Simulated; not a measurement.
A run. Input:

Input:
```yaml
crystal:
  lattice:
    - [2.1636460717, 1.2491816419, 3.6942543912]
    - [-2.1636460717, 1.2491816419, 3.6942543912]
    - [0.0, -2.4983632838, 3.6942543912]
  atoms:
    - { symbol: Sb, position: [0.2350488847, 0.2350488847, 0.2350488847] }
    - { symbol: Sb, position: [0.7649511153, 0.7649511153, 0.7649511153] }
kpoints:
  mp_grid: { grid: [8, 8, 8] }
basis: { xc_grid: 2 }
hamiltonian:
  xc: pbesol
  pseudopotentials: { paw: { folder: ./paw }, kind: paw }
scf:
  occupations: { method: gaussian, width: 0.01 }
relax:
  f_tol: 0.01
  max_steps: 60
  cell: { stress_tol: 0.008 }
output: { eigenvalues: true }
```

Output (shortened):

```
Pseudopotential: Sb, paw, valence charge 15
Functional definition: PBEsol
Crystal: 2 atoms, lattice volume = 59.909 Å³
Basis set: ecut = 420 eV, 1183 PW (Γ), exchange–correlation on 60×60×60 points (8 copies of the dense FFT grid, shifted against one another)
Bands: 19, of which v1, the nominal top of the filled ones, is band 15 counted from 1 (14 counted from 0)
Symmetry: 12 space group operations
Space group: R-3m (ITA 166), of the structure as read, at distance tolerance 3.9e-5 Å
k-points: 65 of 512
SCF iter   1: F=—  HF=-12816.344234 eV  |F-HF|=—  |Δ(HF+E_count)|=         —  Δρ=1.45e-2  dr2=9.60e-2  ethr=3.10e-3  ⟨swp⟩=6.4  Hψ=6723  notcnv=0
preconditioner: auto → none
SCF iter   2: F=—  HF=-12816.333212 eV  |F-HF|=—  |Δ(HF+E_count)|=   1.10e-2  Δρ=6.98e-3  dr2=2.12e-2  ethr=3.20e-4  ⟨swp⟩=2.0  Hψ=2002  notcnv=0
SCF iter   3: F=—  HF=-12816.332157 eV  |F-HF|=—  |Δ(HF+E_count)|=   1.06e-3  Δρ=4.50e-4  dr2=6.08e-5  ethr=7.08e-5  ⟨swp⟩=2.2  Hψ=1602  notcnv=0
SCF iter   4: F=—  HF=-12816.332207 eV  |F-HF|=—  |Δ(HF+E_count)|=   5.06e-5  Δρ=1.59e-4  dr2=1.46e-5  ethr=2.03e-7  ⟨swp⟩=2.3  Hψ=2244  notcnv=0
SCF iter   5: F=—  HF=-12816.332202 eV  |F-HF|=—  |Δ(HF+E_count)|=   5.66e-6  Δρ=4.19e-5  dr2=8.25e-7  ethr=4.86e-8  ⟨swp⟩=2.0  Hψ=2213  notcnv=0
SCF iter   6: F=-12816.332201 eV  HF=-12816.332201 eV  |F-HF|=3.99e-8  |Δ(HF+E_count)|=   1.49e-7  Δρ=1.15e-5  dr2=4.80e-8  ethr=3.33e-10  ⟨swp⟩=6.1  Hψ=6158  notcnv=0
SCF 1 converged in 6 iterations: F = -12816.332201 eV  dr2 = 4.80e-8
relax step   1: F+E_penalty+E_count = -12816.33220141 eV  Δ(F+E_penalty+E_count) = +0.000e0 eV  max|allowed force component| = 3.609e-3 eV/Å  Δτ_max = 0.0000 Å  P = -0.102 GPa  Ω = 59.909 Å³  (6 SCF iters, dr2 threshold 1.00e-7 eV, accepted)
Crystal: 2 atoms, lattice volume = 59.714 Å³
iter 1 solved again at ethr=3.03e-8 eV; its pass at ethr=3.10e-3 eV (dr2=9.08e-6 eV) is discarded
SCF iter   1: F=—  HF=-12816.332285 eV  |F-HF|=—  |Δ(HF+E_count)|=         —  Δρ=8.36e-5  dr2=3.12e-6  ethr=3.03e-8  ⟨swp⟩=3.0  Hψ=8537  notcnv=0
preconditioner: auto → none
SCF iter   2: F=—  HF=-12816.332285 eV  |F-HF|=—  |Δ(HF+E_count)|=   1.69e-7  Δρ=3.84e-5  dr2=6.70e-7  ethr=1.04e-8  ⟨swp⟩=2.0  Hψ=2045  notcnv=0
SCF iter   3: F=—  HF=-12816.332285 eV  |F-HF|=—  |Δ(HF+E_count)|=   1.91e-7  Δρ=8.89e-6  dr2=6.74e-8  ethr=2.23e-9  ⟨swp⟩=2.0  Hψ=1377  notcnv=0
iter 4 did not close the SCF: its close was put off for the readings that it lacked (scf_convergence_deferred on its scf_iter line)
SCF iter   4: F=-12816.332285 eV  HF=-12816.332285 eV  |F-HF|=5.46e-12  |Δ(HF+E_count)|=   1.62e-8  Δρ=1.45e-6  dr2=5.70e-10  ethr=2.25e-10  ⟨swp⟩=2.0  Hψ=2205  notcnv=0
iter 5 did not close the SCF: its close was put off for the readings that it lacked (scf_convergence_deferred on its scf_iter line)
SCF iter   5: F=-12816.332285 eV  HF=-12816.332285 eV  |F-HF|=5.46e-12  |Δ(HF+E_count)|=  7.46e-11  Δρ=1.81e-7  dr2=1.18e-11  ethr=1.90e-12  ⟨swp⟩=2.8  Hψ=2280  notcnv=0
SCF iter   6: F=-12816.332285 eV  HF=-12816.332285 eV  |F-HF|=5.46e-12  |Δ(HF+E_count)|=  5.46e-12  Δρ=1.64e-8  dr2=9.97e-14  ethr=1.00e-12  ⟨swp⟩=1.0  Hψ=2730  notcnv=0
SCF 2 converged in 6 iterations: F = -12816.332285 eV  dr2 = 9.97e-14
relax step   2: F+E_penalty+E_count = -12816.33228486 eV  Δ(F+E_penalty+E_count) = -8.345e-5 eV  max|allowed force component| = 9.208e-3 eV/Å  Δτ_max = 0.0012 Å  P = +0.054 GPa  Ω = 59.714 Å³  energy of the carried Pulay correction = +2.025e-5 eV  (6 SCF …
Crystal: 2 atoms, lattice volume = 59.737 Å³
iter 1 solved again at ethr=4.30e-9 eV; its pass at ethr=3.10e-3 eV (dr2=1.29e-6 eV) is discarded
SCF iter   1: F=—  HF=-12816.332302 eV  |F-HF|=—  |Δ(HF+E_count)|=         —  Δρ=4.33e-5  dr2=1.06e-6  ethr=4.30e-9  ⟨swp⟩=3.0  Hψ=8451  notcnv=0
preconditioner: auto → none
SCF iter   2: F=—  HF=-12816.332301 eV  |F-HF|=—  |Δ(HF+E_count)|=   5.73e-7  Δρ=2.00e-5  dr2=1.62e-7  ethr=3.54e-9  ⟨swp⟩=2.0  Hψ=2212  notcnv=0
iter 3 did not close the SCF: its close was put off for the readings that it lacked (scf_convergence_deferred on its scf_iter line)
SCF iter   3: F=-12816.332301 eV  HF=-12816.332301 eV  |F-HF|=5.96e-9  |Δ(HF+E_count)|=  8.97e-10  Δρ=4.35e-6  dr2=1.19e-8  ethr=5.42e-10  ⟨swp⟩=2.1  Hψ=1453  notcnv=0
iter 4 did not close the SCF: its close was put off for the readings that it lacked (scf_convergence_deferred on its scf_iter line)
SCF iter   4: F=-12816.332301 eV  HF=-12816.332301 eV  |F-HF|=2.55e-11  |Δ(HF+E_count)|=   1.87e-9  Δρ=1.09e-6  dr2=2.69e-10  ethr=3.96e-11  ⟨swp⟩=2.1  Hψ=2119  notcnv=0
iter 5 did not close the SCF: its close was put off for the readings that it lacked (scf_convergence_deferred on its scf_iter line)
SCF iter   5: F=-12816.332301 eV  HF=-12816.332301 eV  |F-HF|=0.00e0  |Δ(HF+E_count)|=  6.18e-11  Δρ=1.98e-7  dr2=9.71e-12  ethr=1.00e-12  ⟨swp⟩=2.4  Hψ=2226  notcnv=0
SCF iter   6: F=-12816.332301 eV  HF=-12816.332301 eV  |F-HF|=3.64e-12  |Δ(HF+E_count)|=  3.64e-12  Δρ=1.47e-8  dr2=5.53e-14  ethr=1.00e-12  ⟨swp⟩=1.0  Hψ=2741  notcnv=0
SCF 3 converged in 6 iterations: F = -12816.332301 eV  dr2 = 5.53e-14
relax step   3: F+E_penalty+E_count = -12816.33230145 eV  Δ(F+E_penalty+E_count) = -1.659e-5 eV  max|allowed force component| = 1.470e-3 eV/Å  Δτ_max = 0.0008 Å  P = +0.008 GPa  Ω = 59.737 Å³  energy of the carried Pulay correction = +1.783e-5 eV  (6 SCF …
Crystal: 2 atoms, lattice volume = 59.738 Å³
iter 1 solved again at ethr=3.37e-10 eV; its pass at ethr=3.10e-3 eV (dr2=1.01e-7 eV) is discarded
SCF iter   1: F=—  HF=-12816.332303 eV  |F-HF|=—  |Δ(HF+E_count)|=         —  Δρ=1.36e-5  dr2=9.62e-8  ethr=3.37e-10  ⟨swp⟩=3.0  Hψ=8314  notcnv=0
preconditioner: auto → none
SCF iter   2: F=—  HF=-12816.332303 eV  |F-HF|=—  |Δ(HF+E_count)|=   4.13e-7  Δρ=6.27e-6  dr2=1.60e-8  ethr=3.21e-10  ⟨swp⟩=2.0  Hψ=1759  notcnv=0
iter 3 did not close the SCF: its close was put off for the readings that it lacked (scf_convergence_deferred on its scf_iter line)
SCF iter   3: F=-12816.332303 eV  HF=-12816.332303 eV  |F-HF|=0.00e0  |Δ(HF+E_count)|=  4.40e-10  Δρ=9.73e-7  dr2=2.50e-10  ethr=5.32e-11  ⟨swp⟩=2.0  Hψ=2002  notcnv=0
iter 4 did not close the SCF: its close was put off for the readings that it lacked (scf_convergence_deferred on its scf_iter line)
SCF iter   4: F=-12816.332303 eV  HF=-12816.332303 eV  |F-HF|=5.46e-12  |Δ(HF+E_count)|=  4.55e-11  Δρ=2.57e-7  dr2=1.71e-11  ethr=1.00e-12  ⟨swp⟩=2.0  Hψ=2189  notcnv=0
iter 5 did not close the SCF: its close was put off for the readings that it lacked (scf_convergence_deferred on its scf_iter line)
SCF iter   5: F=-12816.332303 eV  HF=-12816.332303 eV  |F-HF|=1.82e-12  |Δ(HF+E_count)|=  3.64e-12  Δρ=3.91e-8  dr2=1.61e-12  ethr=1.00e-12  ⟨swp⟩=1.0  Hψ=1235  notcnv=0
iter 6 did not close the SCF: its close was put off for the readings that it lacked (scf_convergence_deferred on its scf_iter line)
SCF iter   6: F=-12816.332303 eV  HF=-12816.332303 eV  |F-HF|=1.09e-11  |Δ(HF+E_count)|=  1.82e-12  Δρ=6.00e-9  dr2=1.60e-14  ethr=1.00e-12  ⟨swp⟩=1.0  Hψ=1235  notcnv=0
SCF iter   7: F=-12816.332303 eV  HF=-12816.332303 eV  |F-HF|=5.46e-12  |Δ(HF+E_count)|=  1.82e-12  Δρ=2.20e-9  dr2=2.93e-15  ethr=1.00e-12  ⟨swp⟩=1.7  Hψ=2806  notcnv=0
SCF 4 converged in 7 iterations: F = -12816.332303 eV  dr2 = 2.93e-15
relax step   4: F+E_penalty+E_count = -12816.33230263 eV  Δ(F+E_penalty+E_count) = -1.176e-6 eV  max|allowed force component| = 4.109e-4 eV/Å  Δτ_max = 0.0002 Å  P =  0.000 GPa  Ω = 59.738 Å³  energy of the carried Pulay correction = +1.778e-5 eV  (7 SCF …
Crystal: 2 atoms, lattice volume = 59.738 Å³
iter 1 solved again at ethr=4.31e-7 eV; its pass at ethr=3.10e-3 eV (dr2=1.29e-4 eV) is discarded
SCF iter   1: F=—  HF=-12816.332283 eV  |F-HF|=—  |Δ(HF+E_count)|=         —  Δρ=4.64e-6  dr2=8.45e-9  ethr=4.31e-7  ⟨swp⟩=3.3  Hψ=10131  notcnv=0
preconditioner: auto → none
SCF iter   2: F=—  HF=-12816.332284 eV  |F-HF|=—  |Δ(HF+E_count)|=   1.60e-6  Δρ=2.94e-6  dr2=4.86e-9  ethr=2.82e-11  ⟨swp⟩=3.2  Hψ=2927  notcnv=0
SCF iter   3: F=—  HF=-12816.332284 eV  |F-HF|=—  |Δ(HF+E_count)|=   2.08e-9  Δρ=1.59e-6  dr2=7.89e-10  ethr=1.62e-11  ⟨swp⟩=2.4  Hψ=2228  notcnv=0
SCF iter   4: F=—  HF=-12816.332284 eV  |F-HF|=—  |Δ(HF+E_count)|=  2.18e-11  Δρ=1.14e-6  dr2=6.26e-10  ethr=2.63e-12  ⟨swp⟩=2.0  Hψ=2213  notcnv=0
SCF iter   5: F=—  HF=-12816.332284 eV  |F-HF|=—  |Δ(HF+E_count)|=  2.69e-10  Δρ=6.36e-7  dr2=2.04e-10  ethr=2.09e-12  ⟨swp⟩=2.0  Hψ=2212  notcnv=0
SCF iter   6: F=—  HF=-12816.332284 eV  |F-HF|=—  |Δ(HF+E_count)|=  9.09e-11  Δρ=2.76e-7  dr2=3.70e-11  ethr=6.80e-13 (applied; sched 1.00e-12)  ⟨swp⟩=2.0  Hψ=2214  notcnv=0
SCF iter   7: F=—  HF=-12816.332284 eV  |F-HF|=—  |Δ(HF+E_count)|=  1.64e-11  Δρ=5.81e-8  dr2=1.62e-12  ethr=1.23e-13 (applied; sched 1.00e-12)  ⟨swp⟩=2.2  Hψ=2178  notcnv=0
SCF iter   8: F=-12816.332284 eV  HF=-12816.332284 eV  |F-HF|=7.28e-12  |Δ(HF+E_count)|=  5.46e-12  Δρ=5.59e-9  dr2=1.14e-14  ethr=1.00e-12  ⟨swp⟩=5.0  Hψ=4755  notcnv=0
SCF 5 converged in 8 iterations: F = -12816.332284 eV  dr2 = 1.14e-14
relax step   5: F+E_penalty+E_count = -12816.33228411 eV  Δ(F+E_penalty+E_count) = +1.852e-5 eV  max|allowed force component| = 4.191e-4 eV/Å  Δτ_max = 0.0000 Å  P =  0.000 GPa  Ω = 59.738 Å³  stress off target by 1.40e-3 GPa  SCF on the basis re-selected at …
basis re-selected at this cell: Δ(F+E_penalty+E_count) = +1.852e-5 eV, ΔP =  0.000 GPa vs the last step
the relaxation is at rest under the 12 symmetry operations that the run kept from its start: a minimum is not shown …
SCF converged after 8 iterations
Free energy (F): -12816.332284 eV
Harris-Foulkes:  -12816.332284 eV  (|F-HF|=7.28e-12)
Internal energy: -12816.332243 eV  (E = F + TS)
E sigma→0 (E₀):  -12816.332263 eV
Entropy (-TS):   -0.000041 eV (-0.021 meV/atom)
Fermi energy:    10.332126 eV
--- Per-component energies (eV) ---
  E_band       = -330.314087
  E_kinetic    = 326.133945
  E_local      = -3144.599574  (includes V_loc(G=0)·N_el)
  E_nonlocal   = 782.511809
  E_hartree    = 1300.657439
  E_xc         = -196.715967
  E_vxc        = -181.946009  (∫ρ·V_xc dr)
  E_paw        = -8934.955813  (= ΣΔE_a)
  E_vpaw       = -713.729411  (= ΣTr[D̂ρ^β])
  E_aug_tail   = 0.000269  (compensation charges beyond the density's cutoff)
  E_ewald      = -2950.028061
  E_core_change = 0.663710  (= ΣΔE_core)
  E_smearing   = -0.000041  (= −TS)
  E_closure    =  0.000000  (closes the sum)
  Σ components = -12816.332284   (vs F -12816.332284, Δ=0.00e0)
  [band-id]    e_kinetic+e_local+e_nonlocal+2·e_hartree+e_vxc+e_vpaw+e_augmentation_tail = -330.314093   (vs E_band -330.314087, Δ=-5.33e-6)
--- Forces (eV/Å), atoms counted from 1 ---
  atom   1  Sb     0.00000000     0.00000000     0.00041910
  atom   2  Sb     0.00000000     0.00000000    -0.00041910
  max |Σ_I F_I| component: 3.24e-17 eV/Å
--- Stress (GPa, compression-positive) ---
       -0.001285       0.000000       0.000000
        0.000000      -0.001285       0.000000
        0.000000       0.000000       0.001404
  P = ⅓ Tr σ = -0.0004 GPa (-0.004 kbar)
--- Band table (eV; the first three rows and the last of 65) ---
  k-point 0: bands = ["-19.0623", "-19.0623", "-18.9727", "-18.9727", "-18.9509", "-18.8597", "-18.8597", "-18.8545", "-18.7786", "-18.7786", "-2.4610", "5.5382", "8.3523", "8.4644", "8.4644", "12.5701", "13.0899", "13.0899", "15.2895"]
  k-point 1: bands = ["-19.0552", "-19.0531", "-18.9695", "-18.9677", "-18.9468", "-18.8638", "-18.8628", "-18.8585", "-18.7878", "-18.7861", "-2.2881", "4.7735", "8.3761", "8.4444", "8.8203", "12.3518", "12.6271", "12.6278", "14.8246"]
  k-point 2: bands = ["-19.0363", "-19.0272", "-18.9610", "-18.9536", "-18.9351", "-18.8755", "-18.8755", "-18.8664", "-18.8127", "-18.8061", "-1.7739", "3.2778", "8.4257", "8.4276", "9.2920", "11.5604", "11.6972", "11.7026", "15.2191"]
  k-point 64: bands = ["-19.0036", "-19.0036", "-18.9504", "-18.9504", "-18.9263", "-18.8771", "-18.8763", "-18.8763", "-18.8422", "-18.8422", "-0.7384", "1.1738", "9.0045", "9.0045", "9.7743", "10.2613", "10.2613", "11.2149", "17.5267"]
--- Relaxed structure (4 steps of the walk, 4 accepted, 1 SCFs on fresh bases) ---
  F+E_penalty+E_count = -12816.33228411 eV   max|allowed force component| = 4.191e-4 eV/Å   (the final SCF, on the basis selected at the relaxed cell)
  cell:  # Å, volume = 59.7381 Å³
    - [2.1634352505646897, 1.2490599242878488, 3.6844517306343003]
    - [-2.1634352505646897, 1.2490599242878488, 3.6844517306343003]
    - [-7.521850494625745e-19, -2.4981198485756977, 3.6844517306343003]
  atoms:
    - { symbol: Sb, position: [0.23523992604349964, 0.23523992604349964, 0.23523992604349964] }
    - { symbol: Sb, position: [0.7647600739565005, 0.7647600739565005, 0.7647600739565005] }
```

Cost: very roughly 21 core-seconds on shared cores.

Symmetry was held in the PBEsol relaxation. Scalar-relativistic: spin–orbit coupling is off unless named, which matters more the heavier the elements.

Potentials: the earlier of the program's two PAW sets. The files were generated under PBE; for other functionals the program regenerates the frozen cores, and for LDA and PBEsol the local potential too.

The program is a plane-wave DFT code.
